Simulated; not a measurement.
Crystals of one structure type (L1₀ or tetragonal B2), relaxed and computed with r²SCAN (plane waves, PAW).

```tsv
crystal	a (Å)	V (Å³/atom)	ΔH_f (eV/atom)	B₀ by P(V) fit (GPa)
TaAl	2.822	16.56	-0.28	166
AgRh	2.704	15.41	0.35	167
ZrTa	2.928	20.50	0.23	132
TaAg	[?]	[?]	[?]	[?]
AgAu	2.881	17.36	-0.08	126
```

Some entries are withheld; supply them.


- TaAg, a (Å): 2.825
- TaAg, V (Å³/atom): 17.28
- TaAg, ΔH_f (eV/atom): 0.40
- TaAg, B₀ by P(V) fit (GPa): 168

Typed or built starts, not in the databases checked: TaAl, L1₀ or tetragonal B2; AgRh, L1₀ or tetragonal B2; ZrTa, L1₀ or tetragonal B2; TaAg, L1₀ or tetragonal B2; AgAu, L1₀ or tetragonal B2. All cells were relaxed under the symmetry of their starts (and spin orders); stability against distortions was not tested throughout. Named crystals with no word on spin ran without spin polarisation. Spin–orbit coupling is left out wherever it is not named.

Potentials: the earlier of the program's two PAW sets. The files were generated under PBE; for other functionals the program regenerates the frozen cores, and for LDA and PBEsol the local potential too.

Formation energies count from the lowest solids of the elements computed at the same level, not from gases.
